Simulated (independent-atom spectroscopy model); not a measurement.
Calculated thin-foil intensities (RBEB ionisation, xraylib yields and rates) for an ideal detector. Only a fixed set of main lines is modelled (Kα, Kβ; from Sc Lℓ, Lη, Lα, Lβ1-4,6,15, Lγ1-3; from Gd Mα and Mβ, which are rough), and Siegbahn partners within 80 eV are merged at their weighted mean. Lines under 0.5 % are left out. Conditions: 120 keV beam, spectrum up to 10 keV.

Q: Which composition gives this spectrum?

```
energy (keV)  relative intensity
       0.525                79.6
       1.041                18.1
       1.120                 4.7
       1.155                 1.8
       1.282               100.0
       1.317                42.3
       1.384                 5.9
       3.485                0.84
       3.936                22.2
       4.221                10.0
       4.292                 4.1
       4.508                 3.1
       4.803                 1.4
       5.065                0.88
```

In this model the signal per atom, relative to the largest, is 0.531 for the peak at 0.525, 0.723 for the peak at 1.041, 1.00 for the peak at 1.282, 0.889 for the peak at 3.936.

A. Na₂As₆IO₄
B. NaAs₄IO₆
C. Na₂As₅I₂O₁₂
D. Na₂As₂IO₆

A: B. Assignments: 0.525 O Kα1,2, 1.041 Na Kα1,2, 1.120 As Lℓ, 1.155 As Lη, 1.282 As Lα1,2, 1.317 As Lβ1, 1.384 As Lβ3,4, 3.485 I Lℓ, 3.936 I Lα1,2, 4.221 I Lβ1, 4.292 I Lβ3,4, 4.508 I Lβ2,15, 4.803 I Lγ1, 5.065 I Lγ2,3. Intensity over signal per atom gives O 79.6/0.531 ≈ 150, Na 18.1/0.723 ≈ 25, As 100.0/1.00 ≈ 100, I 22.2/0.889 ≈ 25, in the ratio 6 : 1 : 4 : 1.
